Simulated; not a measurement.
Input file for the program:

Input:
```yaml
crystal:
  lattice:
    - [3.0991770705, 0.0, 0.0]
    - [-1.5495885353, 2.6839660739, 0.0]
    - [0.0, 0.0, 4.7690231805]
  atoms:
    - { symbol: Nb, position: [0.6666666667, 0.3333333333, 0.2541875516] }
    - { symbol: Nb, position: [0.3333333333, 0.6666666667, 0.7458124484] }
    - { symbol: N, position: [0.0, 0.0, 0.5] }
kpoints:
  mp_grid: { grid: [15, 15, 9] }
  band_path:
    path:
      - [[0.0, 0.0, 0.0], [0.5, 0.0, 0.0], [0.3333333333, 0.3333333333, 0.0], [0.0, 0.0, 0.0], [0.0, 0.0, 0.5], [0.5, 0.0, 0.5], [0.3333333333, 0.3333333333, 0.5], [0.0, 0.0, 0.5]]  # Γ-M-K-Γ-A-L-H-A
      - [[0.5, 0.0, 0.5], [0.5, 0.0, 0.0]]  # L-M
      - [[0.3333333333, 0.3333333333, 0.5], [0.3333333333, 0.3333333333, 0.0]]  # H-K
    npoints: 12
basis: { xc_grid: 2 }
hamiltonian:
  xc: lda
  pseudopotentials: { kind: paw }
scf:
  n_extra_bands: 8
  convergence: { dr2_threshold: 0.0000000001 }
  occupations: { method: gaussian, width: 0.05 }
checkpoint: { write: metal.run }
output:
  forces: true
  stress: true
  eigenvalues: true
  cutoff_correction: 700 eV
  dos:
    e_range: [-15.0, 12.0]
    de: 0.05
    nscf_kmesh: { grid: [23, 23, 13] }
    projected: { site_lists: { cell: [N, Nb] } }
```

Output (shortened):

```
Pseudopotential: Nb, paw, valence charge 13
Pseudopotential: N, paw, valence charge 5
Functional definition: SPW92
Crystal: 3 atoms, lattice volume = 39.669 Å³
Basis set: ecut = 420 eV, 759 PW (Γ), exchange–correlation on 48×48×64 points (8 copies of the dense FFT grid, shifted against one another)
Bands: 24, of which v1, the nominal top of the filled ones, is band 16 counted from 1 (15 counted from 0)
Symmetry: 12 space group operations
Space group: P-3m1 (ITA 164), of the structure as read, at distance tolerance 3.4e-5 Å
k-points: 211 of 2025
SCF iter   1: F=—  HF=-9261.970661 eV  |F-HF|=—  |Δ(HF+E_count)|=         —  Δρ=9.75e-3  dr2=2.04e-2  ethr=1.77e-3  ⟨swp⟩=5.7  Hψ=23170  notcnv=0  defer=98
preconditioner: auto → none
SCF iter   2: F=—  HF=-9261.966983 eV  |F-HF|=—  |Δ(HF+E_count)|=   3.68e-3  Δρ=5.43e-3  dr2=6.72e-3  ethr=6.59e-5  ⟨swp⟩=1.0  Hψ=6752  notcnv=0  defer=130
SCF iter   3: F=—  HF=-9261.965666 eV  |F-HF|=—  |Δ(HF+E_count)|=   1.32e-3  Δρ=6.90e-4  dr2=4.84e-4  ethr=2.17e-5  ⟨swp⟩=2.0  Hψ=6222  notcnv=0  defer=130
SCF iter   4: F=—  HF=-9261.965556 eV  |F-HF|=—  |Δ(HF+E_count)|=   1.10e-4  Δρ=2.88e-4  dr2=5.11e-5  ethr=1.56e-6  ⟨swp⟩=2.2  Hψ=6852  notcnv=0  defer=130
SCF iter   5: F=—  HF=-9261.965544 eV  |F-HF|=—  |Δ(HF+E_count)|=   1.24e-5  Δρ=6.05e-5  dr2=9.81e-7  ethr=1.65e-7  ⟨swp⟩=2.0  Hψ=6074  notcnv=0  defer=130
SCF iter   6: F=—  HF=-9261.965543 eV  |F-HF|=—  |Δ(HF+E_count)|=   1.31e-6  Δρ=1.25e-5  dr2=2.13e-8  ethr=3.16e-9  ⟨swp⟩=2.8  Hψ=7481  notcnv=0  defer=130
SCF iter   7: F=—  HF=-9261.965543 eV  |F-HF|=—  |Δ(HF+E_count)|=  2.22e-10  Δρ=1.75e-6  dr2=2.90e-10  ethr=6.86e-11  ⟨swp⟩=2.9  Hψ=7569  notcnv=0  defer=130
SCF iter   8: F=-9261.965543 eV  HF=-9261.965543 eV  |F-HF|=7.28e-12  |Δ(HF+E_count)|=  1.29e-10  Δρ=2.23e-7  dr2=1.12e-11  ethr=1.00e-12  ⟨swp⟩=7.8  Hψ=17807  notcnv=0
SCF 1 converged in 8 iterations: F = -9261.965543 eV  dr2 = 1.12e-11
NSCF: frozen V_eff on 111 k-points
NSCF: frozen V_eff on 656 k-points
SCF converged after 8 iterations
Free energy (F): -9261.965543 eV
Harris-Foulkes:  -9261.965543 eV  (|F-HF|=7.28e-12)
Internal energy: -9261.963564 eV  (E = F + TS)
E sigma→0 (E₀):  -9261.964553 eV
Entropy (-TS):   -0.001979 eV (-0.660 meV/atom)
Estimated correction to a cutoff of 700 eV: -0.006720 eV
Fermi energy:    18.718713 eV
--- Per-component energies (eV) ---
  E_band       = -100.311915
  E_kinetic    = 925.133131
  E_local      = -1550.644049  (includes V_loc(G=0)·N_el)
  E_nonlocal   = 292.848693
  E_hartree    = 488.734712
  E_xc         = -410.613383
  E_vxc        = -504.245739  (∫ρ·V_xc dr)
  E_paw        = -6047.565625  (= ΣΔE_a)
  E_vpaw       = -240.873472  (= ΣTr[D̂ρ^β])
  E_aug_tail   = 0.000109  (compensation charges beyond the density's cutoff)
  E_ewald      = -2960.788586
  E_core_change = 0.931433  (= ΣΔE_core)
  E_smearing   = -0.001979  (= −TS)
  E_closure    =  0.000000  (closes the sum)
  Σ components = -9261.965543   (vs F -9261.965543, Δ=0.00e0)
  [band-id]    e_kinetic+e_local+e_nonlocal+2·e_hartree+e_vxc+e_vpaw+e_augmentation_tail = -100.311901   (vs E_band -100.311915, Δ=1.39e-5)
--- Forces (eV/Å), atoms counted from 1 ---
  atom   1  Nb     0.00000000     0.00000000     0.00001620
  atom   2  Nb     0.00000000     0.00000000    -0.00001620
  atom   3  N      0.00000000     0.00000000     0.00000000
  max |Σ_I F_I| component: 5.55e-17 eV/Å
--- Stress (GPa, compression-positive) ---
        0.001853       0.000000       0.000000
        0.000000       0.001853       0.000000
        0.000000       0.000000      -0.000897
  P = ⅓ Tr σ = 0.0009 GPa (0.009 kbar)
--- Band table (eV; the first three rows and the last of 211) ---
  k-point 0: bands = ["-36.5629", "-36.3467", "-13.3619", "-12.3763", "-12.3763", "-12.2095", "-12.2095", "-12.0273", "2.4982", "11.1055", "12.6316", "12.6316", "15.5605", "18.2929", "18.3312", "18.3312", "18.8303", "18.8303", "19.4689", "20.0376", "20.0376", …
  k-point 1: bands = ["-36.5569", "-36.3530", "-13.3272", "-12.3714", "-12.3714", "-12.2145", "-12.2145", "-12.0685", "2.5202", "11.0810", "12.6113", "12.6113", "15.6522", "18.0869", "18.1912", "18.1912", "18.9684", "18.9684", "19.7020", "20.2266", "20.2266", …
  k-point 2: bands = ["-36.5396", "-36.3710", "-13.2278", "-12.3571", "-12.3571", "-12.2289", "-12.2289", "-12.1845", "2.5761", "11.0195", "12.5614", "12.5614", "15.9076", "17.7184", "17.9178", "17.9178", "19.3592", "19.3592", "20.1278", "20.6257", "20.6257", …
  k-point 210: bands = ["-36.3515", "-36.3515", "-13.0655", "-13.0655", "-13.0015", "-12.7626", "-12.2459", "-12.2459", "2.9669", "11.8379", "11.8379", "12.8623", "16.7733", "17.3154", "17.3154", "19.0718", "19.2622", "19.2622", "22.6300", "22.6300", …
```

Cost: around 40 core-seconds (rough) on shared cores.

The workflow started from a Materials Project entry (that database holds measured and hypothetical structures alike); the Crystallography Open Database copy checked does not list it. Whether it is the stable phase at ambient conditions was not checked. The cell was relaxed with LDA under the symmetry of its start; of distortions, only those at the zone centre were tested. The run is not spin-polarised. With an odd number of electrons in the cell and no spin polarisation, the count alone makes it a metal. Scalar-relativistic: spin–orbit coupling is off unless named, which matters more the heavier the elements.

Potentials: the later of the program's two PAW sets.

The program is a plane-wave DFT code.
